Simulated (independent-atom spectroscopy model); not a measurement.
Angle-resolved photoemission from 1.5 nm La₂O₃ on GaN

Model calculation of the angle-resolved photoelectron peak ratio of a uniform film on a substrate, with effective attenuation lengths from TPP-2M inelastic mean free paths (nominal band gaps) corrected for elastic scattering by the single-scattering albedo, Dirac-Hartree-Slater cross sections, magic-angle geometry in the dipole approximation. Angles are from the surface normal. Film La₂O₃ (6.37 g/cm³) on GaN (6.15 g/cm³), photon energy 5414.7 eV, peaks La 3p3/2 (film) and Ga 2s (substrate).

Attenuation lengths: 5.43 nm for the film peak in the film, 5.24 nm for the substrate peak in the film and 5.36 nm in the substrate.

The ratio is R = R∞·[1 − exp(−d/(L_f cos θ))]/exp(−d/(L_s cos θ)), with L_f and L_s the first two lengths and R∞ = 0.9377 the ratio of the bulk signals, which holds the third.

| emission angle (°) | film/substrate ratio |
| --- | --- |
| 0 | 0.301 |
| 10 | 0.307 |
| 20 | 0.324 |
| 30 | 0.357 |
| 40 | 0.413 |
| 45 | 0.455 |
| 50 | 0.512 |
| 55 | 0.591 |
